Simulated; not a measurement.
BaF2 (fluorite, Fm-3m) under volume change, DFT-PBE with PAW potentials, scaled uniformly.

```csv
V (Å³/atom),E − E(relaxed) (meV/atom),P (GPa),gap on the k-mesh (eV)
18.482,___,___,___
19.092,13.9,3.87,7.00
19.701,3.3,1.77,6.87
20.310,0.0,0.00,6.73
20.919,2.9,-1.49,6.60
21.529,___,___,___
22.138,23.4,-3.79,6.35
```

Complete the blanks.


- 18.482, E − E(relaxed) (meV/atom): 33.2
- 18.482, P (GPa): 6.37
- 18.482, gap on the k-mesh (eV): 7.15
- 21.529, E − E(relaxed) (meV/atom): 11.0
- 21.529, P (GPa): -2.74
- 21.529, gap on the k-mesh (eV): 6.47

What does a third-order Birch–Murnaghan fit give for V₀, B₀ and B′?

V₀ = 20.31 Å³/atom, B₀ = 53.9 GPa, B′ = 4.7.

How does the gap respond to pressure near equilibrium?

dE_g/d ln V ≈ -4.4 eV, so dE_g/dP = −(dE_g/d ln V)/B₀ ≈ 82 meV/GPa (for the gap sampled on this mesh).

The cell was relaxed with PBE under the symmetry of its start. Spin–orbit coupling is left out wherever it is not named.

Potentials: the later of the program's two PAW sets.
